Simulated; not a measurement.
Relaxed NaTaO$_{3}$ (cubic perovskite):

```
CELL_PARAMETERS angstrom
      7.82976     0.00000     0.00000
      0.00000     3.91488     0.00000
      0.00000     0.00000     3.91488
ATOMIC_POSITIONS crystal
  Na 0.00000 0.00000 0.00000
  Na 0.50000 0.00000 0.00000
  Ta 0.25000 0.50000 0.50000
  Ta 0.75000 0.50000 0.50000
  O  0.25000 0.00000 0.50000
  O  0.75000 0.00000 0.50000
  O  0.00000 0.50000 0.50000
  O  0.50000 0.50000 0.50000
  O  0.25000 0.50000 0.00000
  O  0.75000 0.50000 0.00000
```

A phonon eigenvector at X = (0.5, 0.0, 0.0) is frozen into this cell: atom i moves by Q times the vector below, so Q is the largest atomic displacement, in Å. The cell is held. It is one choice among 2 degenerate patterns. (q is in reciprocal vectors of the primitive cell; the cell shown is doubled to hold the pattern.)

```json
[
 {"atom": "Ta3", "x": "0.000", "y": "0.000", "z": "-1.000"},
 {"atom": "Ta4", "x": "0.000", "y": "0.000", "z": "1.000"},
 {"atom": "O5", "x": "0.000", "y": "0.000", "z": "-0.863"},
 {"atom": "O6", "x": "0.000", "y": "0.000", "z": "0.863"},
 {"atom": "O9", "x": "0.000", "y": "0.000", "z": "-0.603"},
 {"atom": "O10", "x": "0.000", "y": "0.000", "z": "0.603"}
]
```

Atoms not listed stay in place.

The numbers are results of LDA (plane waves to 420 eV, PAW, scalar-relativistic), not measurements. k mesh 5×9×9 (Γ-centred), Fermi-Dirac smearing 0.05 eV. Energies are smeared free energies. NaTaO3 is run without spin polarisation. NaTaO3 was relaxed with its symmetry unable to fall. Spin-orbit coupling is left out, though Ta is heavy. ΔE is measured from the undisplaced structure.

```tsv
Q (Å)	ΔE (meV/cell)
-0.100	23.3
-0.067	10.0
-0.033	2.4
0.000	0.0
0.033	2.4
0.067	10.0
0.100	23.3
```

**Question.** Which DFPT wavenumber at X = (0.5, 0.0, 0.0) belongs to this mode?
(A) 293 cm⁻¹
(B) 925 cm⁻¹
(C) 55 cm⁻¹
(D) 113 cm⁻¹

**Answer.** C, 55 cm⁻¹. The curvature of the scan gives 55 cm⁻¹

(A displaced cell: forces are minus the slopes of the energy, force constants its curvatures, and phonons follow from these.)
